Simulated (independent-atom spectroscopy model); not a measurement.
**Electron backscattering and penetration of Sr₂ErRuO₆**

Material: Sr₂ErRuO₆, density 6.433 g/cm³ (from a DFT-relaxed cell). Monte Carlo simulation with 6000 electron tracks, free-atom Dirac elastic cross sections and the Joy-Luo stopping power; no straggling, secondaries or channelling.

Input settings:

```yaml
task: "sem"
elements: ["Sr", "Er", "Ru", "O"]
counts: [2, 1, 1, 6]
density: 6.433   # g/cm^3
beam_energy: [3, 10, 25]   # keV
tilt: 70   # deg
```

Beam tilt 70° from the normal.

```
beam (keV)  backscatter coefficient  mean exit energy / beam energy  depth holding 99 % of tracks (nm)  median deposition depth (nm)  radius holding 90 % of exits (nm)
         3                     0.58                            0.77                                 63                            13                                 40
        10                     0.61                            0.82                                410                            99                                240
        25                     0.62                            0.83                               1800                           470                               1000
```

Run: 0.85 s of CPU time on 1 thread of Intel(R) Xeon(R) Processor @ 2.60GHz (shared host), peak memory 0.87 GiB.
